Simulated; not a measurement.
According to the unnamed program at the PBEsol level (PAW), YTaN3 in the cubic perovskite structure (Pm-3m) relaxes to a = 4.015 Å. Y has 12 nearest neighbours from 2.84 Å (cuboctahedral); Ta has 6 nearest neighbours from 2.01 Å (octahedral). Against the elements it lies at -0.95 eV/atom, with no fitted shifts.

Electronic character: metallic (no gap). Gap from PBEsol with spin–orbit coupling: none (metallic).

An equation-of-state fit gives a bulk modulus of 217 GPa. The relaxed-ion elastic constants in GPa are C11 = 467, C12 = 96.3, C44 = 57.5. The elastic constants imply a Debye temperature near 486 K. The highest mode at Γ lies at 731 cm^-1.

The start of the workflow was typed in or built on a structure type; neither database checked (COD, Materials Project) lists it. Whether it is the stable phase at ambient conditions was not checked. The PBEsol relaxation kept the symmetry of its start. At this level the phase is dynamically unstable (imaginary phonons). No spin polarisation was allowed. With an odd number of electrons in the cell and no spin polarisation, the count alone makes it a metal. As this level gives no gap, shear constants depend on the k-mesh and smearing (Fermi–Dirac, 0.1 eV here). As this level gives no gap, phonon frequencies hold no LO–TO term and depend on the k-mesh and smearing (Fermi–Dirac, 0.1 eV here). The references are the lowest solids computed at this level, not always the standard phases (solids in place of the gases). Scalar-relativistic: spin–orbit coupling is off unless named, which matters more the heavier the elements.

Potentials: the later of the program's two PAW sets.
